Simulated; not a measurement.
Cu (fcc (Cu type)), relaxed and computed with several functionals (plane waves, PAW). Much of their spread follows the volume that each gives.

```tsv
functional	V (Å³/atom)	K_Hill (GPa)
PBE+D3(BJ)	11.31	167
r²SCAN	11.44	?
PBEsol	11.31	168
r²SCAN+D4	11.28	171
PBE	11.95	142
LDA	10.89	189
```

**Question.** Fit a straight line to ln K against ln V and predict the withheld value.

**Answer.** Least squares on the 5 shown rows: ln K = -3.08 × ln V + (12.596), with a scatter below 1 %. For r²SCAN this gives 162. The run itself gave 163, close to the line.

All cells were relaxed under the symmetry of their starts (and spin orders); stability against distortions was not tested throughout. Rows with no word on spin ran without spin polarisation.

Potentials: the later of the program's two PAW sets.

The program is a plane-wave DFT code.
